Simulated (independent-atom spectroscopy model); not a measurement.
# X-ray reflectivity of Pd / Si

Calculated: specular X-ray reflectivity by Parratt recursion with Névot-Croce roughness and Henke factors; no beam divergence or background; θ is the grazing angle of incidence, not 2θ. Photon energy 8047.8 eV; layers from the top.

```
layer  density (g/cm³)  thickness (nm)  roughness of its top (nm)
   Pd            10.78            13.2                       0.96
   Si             2.33       substrate                        0.9
```

| θ (°) | log₁₀ R |
| --- | --- |
| 0.1 | -0.02 |
| 0.15 | -0.03 |
| 0.2 | -0.04 |
| 0.25 | -0.06 |
| 0.3 | -0.08 |
| 0.35 | -0.11 |
| 0.4 | -0.18 |
| 0.45 | -0.34 |
| 0.5 | -0.81 |
| 0.55 | -1.93 |
| 0.6 | -1.60 |
| 0.65 | -1.49 |
| 0.7 | -1.73 |
| 0.75 | -2.31 |
| 0.8 | -3.44 |
| 0.85 | -2.81 |
| 0.9 | -2.54 |
| 0.95 | -2.60 |
| 1 | -2.91 |
| 1.05 | -3.56 |
| 1.1 | -4.81 |
| 1.15 | -3.85 |
| 1.2 | -3.58 |
| 1.25 | -3.62 |
| 1.3 | -3.89 |
| 1.35 | -4.45 |
| 1.4 | -5.89 |
| 1.45 | -5.12 |
| 1.5 | -4.69 |
| 1.55 | -4.66 |
| 1.6 | -4.86 |
| 1.65 | -5.30 |
| 1.7 | -6.24 |
| 1.75 | -6.84 |
| 1.8 | -5.96 |
| 1.85 | -5.81 |
| 1.9 | -5.93 |
| 1.95 | -6.26 |
| 2 | -6.89 |
| 2.05 | -8.66 |
| 2.1 | -7.47 |
| 2.15 | -7.12 |
| 2.2 | -7.13 |
| 2.25 | -7.36 |
| 2.3 | -7.81 |
| 2.35 | -8.67 |

The reflectivity stays below one half from 0.45° on. Away from its ends the grid shows 6 minima deeper than 0.02 in log₁₀ R, and log₁₀ R is -8.7 at 2.35°.
